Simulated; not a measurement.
# Settings compared: SrBiBrF₂

The command:

```bash
dft run input.yaml --threads 1 --pin off --max-ram 2560MiB --backend cpu --events-out ev --progress --plain --runs-dir out
```

Input:

```yaml
crystal:
  lattice:
    - [5.875089, 0.0, 0.0]
    - [2.937545, -6.531804, 0.0]
    - [0.0, 0.0, -5.751223]
  atoms:
    - { symbol: Bi, position: [0.0796, 0.8408, 0.75] }
    - { symbol: Bi, position: [0.9204, 0.1592, 0.25] }
    - { symbol: F, position: [0.247, 0.0, 0.0] }
    - { symbol: F, position: [0.753, 0.0, 0.5] }
    - { symbol: F, position: [0.753, 0.0, 0.0] }
    - { symbol: F, position: [0.247, 0.0, 0.5] }
    - { symbol: Br, position: [0.7456, 0.5088, 0.75] }
    - { symbol: Br, position: [0.2544, 0.4912, 0.25] }
    - { symbol: Sr, position: [0.3943, 0.2114, 0.75] }
    - { symbol: Sr, position: [0.6057, 0.7886, 0.25] }
  symmetry: { tolerance: 0.0003 }
kpoints:
  mp_grid: { grid: [4, 4, 3], shift: [0, 0, 0] }
magnetization:
  spin_polarized: false
scf:
  occupations: { method: fermi_dirac, width: 0.0253 }
hamiltonian:
  pseudopotentials: { kind: paw }
  xc: r2scan
basis:
  ecutwfc: 500
output:
  forces: true
  stress: true
  eigenvalues: true
  write_density: true
  write_potential: true
  elf: true
  volumetric_format: npy
```

Origin of the cell: a known structure type with other elements, at an estimated volume, so it need not be a known compound.

Output of this run (shortened):

```
Pseudopotentials: kind: paw
Pseudopotential: Bi, paw, valence charge 15, recommended cutoff 500 eV (meta_gga), Bi.paw
Pseudopotential: F, paw, valence charge 7, recommended cutoff 500 eV (meta_gga), F.paw
Pseudopotential: Br, paw, valence charge 7, recommended cutoff 500 eV (meta_gga), Br.paw
Pseudopotential: Sr, paw, valence charge 10, recommended cutoff 500 eV (meta_gga), Sr.paw
Functional definition: r2SCAN
  exchange = r2scan_x(k0 = k0, k1 = k1, a1 = a1)
  correlation = r2scan_c
Crystal: 10 atoms, lattice volume = 220.703 Å³
Basis set: ecut = 500 eV, 5581 PW (Γ), exchange–correlation on 180×216×180 points (64 copies of the dense FFT grid, shifted against one another)
Bands: 56, of which v1, the nominal top of the filled ones, is band 46 counted from 1 (45 counted from 0)
[… 15 lines left out …]
Initial density: superposition of atomic densities (neutral atoms: chi_scale 0, normalization atom), corrected by the library's trained network
Functional: x = r2scan, c = r2scan; τ floored in thin density (d = 2e-4 eV/Å³)
SCF iter   1: F=—  HF=-40764.495136 eV  Δρ=8.32e-3  dr2=1.41e-1  dr2_τ=1.84e-1  defer=4
SCF iter   2: F=—  HF=-40764.673881 eV  Δρ=3.93e-3  dr2=2.58e-2  dr2_τ=2.44e-3  defer=43
SCF iter   3: F=—  HF=-40764.675726 eV  Δρ=1.31e-3  dr2=4.14e-3  dr2_τ=2.86e-4  defer=43
SCF iter   4: F=—  HF=-40764.675890 eV  Δρ=3.22e-4  dr2=2.00e-4  dr2_τ=1.34e-5  defer=43
SCF iter   5: F=—  HF=-40764.675953 eV  Δρ=1.37e-4  dr2=2.69e-5  dr2_τ=2.49e-6  defer=43
SCF iter   6: F=—  HF=-40764.675957 eV  Δρ=1.96e-5  dr2=1.08e-6  dr2_τ=5.13e-8  defer=43
SCF iter   7: F=-40764.675958 eV  HF=-40764.675958 eV  Δρ=6.02e-6  dr2=7.74e-8  dr2_τ=4.54e-9
SCF 1 converged in 7 iterations: F = -40764.675958 eV  dr2 = 7.74e-8
SCF converged after 7 iterations
Free energy (F): -40764.675958 eV
Harris-Foulkes:  -40764.675958 eV  (|F-HF|=1.68e-8)
Internal energy: -40764.671436 eV  (E = F + TS)
E sigma→0 (E₀):  -40764.673697 eV
Entropy (-TS):   -0.004522 eV (-0.452 meV/atom)
Fermi energy:    9.372124 eV
--- Per-component energies (eV) ---
  E_band       = -632.413454
  E_kinetic    = 2206.554726
  E_local      = -8683.324977  (includes V_loc(G=0)·N_el)
  E_nonlocal   = 1960.393730
  E_hartree    = 3069.823414
  E_xc         = -1432.886834
  E_vxc        = -1368.063086  (∫ρ·V_xc dr)
  E_paw        = -32160.516907  (= ΣΔE_a)
  E_vpaw       = -972.690818  (= ΣTr[D̂ρ^β])
  E_aug_tail   = 0.003564  (compensation charges beyond the density's cutoff)
  E_vtau       = 85.057531  (kinetic-family band-sum trace: ∫τ·v_τ [+ j·A + Jᵃ·Aᵃ] dr)
  E_ewald      = -5725.735220
  E_core_change = 1.017068  (= ΣΔE_core)
  E_smearing   = -0.004522  (= −TS)
  Σ components = -40764.675958   (vs F -40764.675958, Δ=0.00e0)
--- Forces (eV/Å), atoms counted from 1 ---
  atom   1  Bi    -0.000000     2.246010     0.000000
[… 4 lines left out …]
  atom   6  F      3.011278     0.000000     0.000000
  atom   7  Br     0.000000    -0.245857     0.000000
  atom   8  Br    -0.000000     0.245857     0.000000
  atom   9  Sr     0.000000    -1.192802     0.000000
  atom  10  Sr    -0.000000     1.192802     0.000000
  max |Σ_I F_I| component: 0.00e0 eV/Å
--- Stress (GPa, compression-positive) ---
       13.149845       0.000000       0.000000
        0.000000       1.748366       0.000000
        0.000000       0.000000      11.202741
  P = ⅓ Tr σ = 8.7003 GPa (87.003 kbar)
```

The same input was run again with these changes:

1. `total_charge` default → -1; `accuracy` default → low; `scf.occupations.width` 0.0253 → default; `scf.occupations.method` fermi_dirac → tetrahedron
2. `basis.ecutwfc` 500 → "58.8 Ry"
3. `scf.occupations.width` 0.0253 → 0.15; `scf.occupations.method` fermi_dirac → cold
4. `magnetization.spin_polarized` misspelt as Spin_polarized; `scf.max_iter` default → 60; typed moments: none

```tsv
run	end	SCF iterations	P (GPa)	max force component (eV/Å)	moment (μB)	ΔE(σ→0) (meV/atom)
base	converged	7	8.70	3.011	–	0
1	converged	10	–	3.621	–	–
2	converged	7	8.67	3.008	–	-4.08
3	converged	9	8.70	3.004	–	0.41
4	input refused	0	–	–	–	–
```

Energies are compared only where functional, datasets, charge and starting cell are the same.

Not properties of the system: run 1 (too coarse or loose: `accuracy` = low).

Caveats of the base run: no spin, though holes on the anions or broken bonds may carry moments; no spin-orbit coupling, though heavy elements are present; the k mesh is coarse if the cell is a metal.

Run 1: charged cell with a uniform background, whose pressure depends on convention; forces and stress under tetrahedra may miss the slope of the energy; no moments, though an odd count or open d shells may carry them.

Time of the base run: 16 s on 1 thread of Intel(R) Xeon(R) 6975P-C (Granite Rapids), with other jobs on the host, peak memory 1 GiB, from the program's own first density.
